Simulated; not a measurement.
ZnSe in space group Pnma (No. 62; Zn on 4c, Se on 4c) at seven volumes, r²SCAN+D4 in a plane-wave PAW code, shape and atoms relaxed at each. One row is withheld.

```csv
V (Å³/atom),P (GPa),gap on the k-mesh (eV)
21.141,3.33,1.81
21.838,?,?
22.535,0.88,1.99
23.232,0.00,2.02
23.929,-0.65,2.03
24.626,-1.08,2.06
25.323,-1.33,2.06
```

Fit the shown pressures and predict the withheld one.

P = (3/2)B₀(x^(7/2) − x^(5/2))[1 + (3/4)(B′ − 4)(x − 1)] with x = (V₀/V)^(2/3). Least squares on the six rows gives V₀ = 23.237 Å³/atom, B₀ = 23.7 GPa, B′ = 8.87. At V = 21.838, x = 1.0423 and P = 1.92 GPa. The run itself gave 1.99 GPa.

Do the same for the gap.

A parabola in y = ln(V/V₀) gives E_g = 2.02 + (1.2)y + (-10)y² eV; at y = -0.0621 that is 1.91 eV. The run gave 1.89 eV.

The start of the workflow was typed in or built on a structure type; neither database checked (COD, Materials Project) lists it. It is not the phase usual at ambient conditions (space group No. 216). The cell was relaxed with r²SCAN+D4 under the symmetry of its start; whether a distortion lowers the energy is not shown. Scalar-relativistic: spin–orbit coupling is off unless named, which matters more the heavier the elements.

Potentials: the later of the program's two PAW sets.
